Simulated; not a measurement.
The relaxed structure here is a generated cell of MoS2: the first start was made by placing the elements on the sites of a structure type, and the end was not matched to a known phase here, so it may be hypothetical. Known forms of MoS2 include space group No. 160, 194.

One stationary structure of MoS2. Space group I4₁/amd (No. 141), reached from an anatase-type start: the anatase connectivity is kept (six S around each Mo, three Mo around each S), but the cell is much shortened along c. Method: PBE (plane waves to 420 eV, PAW, scalar-relativistic).

```xyz
6
Lattice="-2.3889 2.3889 4.5988 2.3889 -2.3889 4.5988 2.3889 2.3889 -4.5988" Properties=species:S:1:pos:R:3 pbc="T T T"
Mo     0.0000     0.0000     4.5988
Mo     2.3889     0.0000     2.2994
S      0.0000     0.0000     2.1470
S      0.0000     2.3889     4.4463
S      0.0000     2.3889     0.1524
S      0.0000     0.0000     7.0506
```

```json
{
  "volume_per_atom": "17.50 Å³",
  "band_gap": "no gap (metallic)",
  "Density of states at the Fermi level": "about 0.69 states/eV/atom (0.05 eV Fermi–Dirac broadening, 14×14×14 k-mesh)",
  "shortest_distances": "Mo–S 2.39 Å; S–S 3.11 Å; Mo–Mo 3.32 Å",
  "k-mesh": "14×14×14"
}
```

The run was made without spin polarisation, so magnetic states were not tried.

The run could not lose the symmetry of its start: the end is stationary, and may be a saddle point rather than a minimum.
